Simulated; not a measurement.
A run. Input:

Input:
```yaml
crystal:
  lattice:
    - [0.0, 2.1271848917, 2.1271848917]
    - [2.1271848917, 0.0, 2.1271848917]
    - [2.1271848917, 2.1271848917, 0.0]
  atoms:
    - { symbol: Mg, position: [0.0, 0.0, 0.0] }
    - { symbol: O, position: [0.5, 0.5, 0.5] }
kpoints:
  mp_grid: { grid: [11, 11, 11] }
  band_path:
    path:
      - [[0.0, 0.0, 0.0], [0.5, 0.0, 0.5], [0.625, 0.25, 0.625]]  # Γ-X-U
      - [[0.375, 0.375, 0.75], [0.0, 0.0, 0.0], [0.5, 0.5, 0.5], [0.5, 0.25, 0.75], [0.5, 0.0, 0.5]]  # K-Γ-L-W-X
      - [VBM, CBM]
    npoints: 18
basis: { xc_grid: 2 }
hamiltonian:
  xc: pbe
  pseudopotentials: { paw: { folder: ./paw }, kind: paw }
scf:
  n_extra_bands: 8
  convergence: { dr2_threshold: 0.0000000001 }
  occupations: { method: fixed }
checkpoint: { write: static.run }
output:
  forces: true
  stress: true
  eigenvalues: true
  cutoff_correction: 700 eV
  dos:
    e_range: [-15.0, 12.0]
    de: 0.05
    nscf_kmesh: { grid: [17, 17, 17] }
    projected: { site_lists: { cell: [Mg, O] } }
```

Output (shortened):

```
Pseudopotential: Mg, paw, valence charge 10
Pseudopotential: O, paw, valence charge 6
Functional definition: PBE
Crystal: 2 atoms, lattice volume = 19.251 Å³
Basis set: ecut = 420 eV, 339 PW (Γ), exchange–correlation on 48×48×48 points (8 copies of the dense FFT grid, shifted against one another)
Bands: 16, of which v1, the nominal top of the filled ones, is band 8 counted from 1 (7 counted from 0)
Symmetry: 48 space group operations
Space group: Fm-3m (ITA 225), of the structure as read, at distance tolerance 2.7e-5 Å
k-points: 56 of 1331
SCF iter   1: F=—  HF=-2494.106322 eV  |F-HF|=—  |Δ(HF+E_count)|=         —  Δρ=7.06e-2  dr2=5.04e-1  ethr=3.10e-3  ⟨swp⟩=4.3  Hψ=4233  notcnv=0  defer=281
preconditioner: auto → none
SCF iter   2: F=—  HF=-2494.087457 eV  |F-HF|=—  |Δ(HF+E_count)|=   1.89e-2  Δρ=2.78e-2  dr2=8.42e-2  ethr=3.10e-3  ⟨swp⟩=2.3  Hψ=1522  notcnv=0  defer=321
SCF iter   3: F=—  HF=-2494.137121 eV  |F-HF|=—  |Δ(HF+E_count)|=   4.97e-2  Δρ=6.53e-3  dr2=3.39e-3  ethr=5.26e-4  ⟨swp⟩=2.9  Hψ=1250  notcnv=0  defer=330
SCF iter   4: F=—  HF=-2494.140187 eV  |F-HF|=—  |Δ(HF+E_count)|=   3.07e-3  Δρ=4.05e-3  dr2=2.66e-3  ethr=2.12e-5  ⟨swp⟩=2.1  Hψ=1090  notcnv=0  defer=334
SCF iter   5: F=—  HF=-2494.139607 eV  |F-HF|=—  |Δ(HF+E_count)|=   5.79e-4  Δρ=3.34e-4  dr2=9.62e-6  ethr=1.66e-5  ⟨swp⟩=2.0  Hψ=1032  notcnv=0  defer=334
SCF iter   6: F=—  HF=-2494.139617 eV  |F-HF|=—  |Δ(HF+E_count)|=   9.14e-6  Δρ=3.65e-5  dr2=1.45e-7  ethr=6.01e-8  ⟨swp⟩=2.0  Hψ=985  notcnv=0  defer=138
SCF iter   7: F=—  HF=-2494.139616 eV  |F-HF|=—  |Δ(HF+E_count)|=   9.48e-7  Δρ=4.70e-6  dr2=1.57e-9  ethr=9.08e-10  ⟨swp⟩=2.0  Hψ=1005  notcnv=0  defer=135
SCF iter   8: F=-2494.139616 eV  HF=-2494.139616 eV  |F-HF|=0.00e0  |Δ(HF+E_count)|=   1.55e-9  Δρ=2.08e-7  dr2=2.35e-12  ethr=1.00e-12  ⟨swp⟩=9.9  Hψ=4362  notcnv=0
SCF 1 converged in 8 iterations: F = -2494.139616 eV  dr2 = 2.35e-12
NSCF: frozen V_eff on 16 k-points
NSCF: frozen V_eff on 14 k-points
NSCF: frozen V_eff on 2 k-points
NSCF: frozen V_eff on 2 k-points
NSCF: frozen V_eff on 2 k-points
NSCF: frozen V_eff on 2 k-points
NSCF: frozen V_eff on 2 k-points
NSCF: frozen V_eff on 129 k-points
NSCF: frozen V_eff on 165 k-points
SCF converged after 8 iterations
Free energy (F): -2494.139616 eV
Harris-Foulkes:  -2494.139616 eV  (|F-HF|=0.00e0)
Internal energy: -2494.139616 eV  (E = F + TS)
E sigma→0 (E₀):  -2494.139616 eV
Estimated correction to a cutoff of 700 eV: -0.003860 eV
Fermi energy:    7.692060 eV
--- Per-component energies (eV) ---
  E_band       = -299.873657
  E_kinetic    = 242.714773
  E_local      = -1711.914873  (includes V_loc(G=0)·N_el)
  E_nonlocal   = 246.846874
  E_hartree    = 568.591310
  E_xc         = -100.393862
  E_vxc        = -128.603512  (∫ρ·V_xc dr)
  E_paw        = -463.439890  (= ΣΔE_a)
  E_vpaw       = -86.100071  (= ΣTr[D̂ρ^β])
  E_aug_tail   = 0.000574  (compensation charges beyond the density's cutoff)
  E_ewald      = -1276.544523
  E_smearing   =  0.000000  (= −TS)
  E_closure    =  0.000000  (closes the sum)
  Σ components = -2494.139616   (vs F -2494.139616, Δ=0.00e0)
  [band-id]    e_kinetic+e_local+e_nonlocal+2·e_hartree+e_vxc+e_vpaw+e_augmentation_tail = -299.873615   (vs E_band -299.873657, Δ=4.23e-5)
--- Forces (eV/Å), atoms counted from 1 ---
  atom   1  Mg     0.00000000     0.00000000     0.00000000
  atom   2  O      0.00000000     0.00000000     0.00000000
  max |Σ_I F_I| component: 0.0 eV/Å
--- Stress (GPa, compression-positive) ---
        0.009870       0.000000       0.000000
        0.000000       0.009870       0.000000
        0.000000       0.000000       0.009870
  P = ⅓ Tr σ = 0.0099 GPa (0.099 kbar)
--- Band table (eV; the first three rows and the last of 56) ---
  k-point 0: bands = ["-64.7023", "-31.4273", "-31.4273", "-31.4273", "-9.4076", "7.6921", "7.6921", "7.6921", "12.1523", "23.3380", "23.3380", "23.3380", "27.0977", "28.8729", "28.8729", "31.4475"]
  k-point 1: bands = ["-64.7017", "-31.4334", "-31.4279", "-31.4279", "-9.3217", "7.1472", "7.6389", "7.6389", "12.6860", "22.2499", "23.5278", "23.5278", "28.2286", "28.2286", "28.5113", "31.4261"]
  k-point 2: bands = ["-64.7001", "-31.4497", "-31.4295", "-31.4295", "-9.0825", "6.0068", "7.5010", "7.5010", "13.7624", "20.7997", "23.9416", "23.9416", "27.5078", "27.5078", "29.5322", "32.8461"]
  k-point 55: bands = ["-64.6924", "-31.4746", "-31.4717", "-31.4523", "-7.9054", "4.7136", "4.9133", "6.1235", "18.7535", "19.3927", "19.5151", "23.1392", "28.4512", "29.8187", "33.7040", "35.9331"]
```

Cost: around 3 core-seconds (rough) on shared cores.

Symmetry was held in the PBE relaxation.

Potentials: the earlier of the program's two PAW sets.

The program is a plane-wave DFT code.
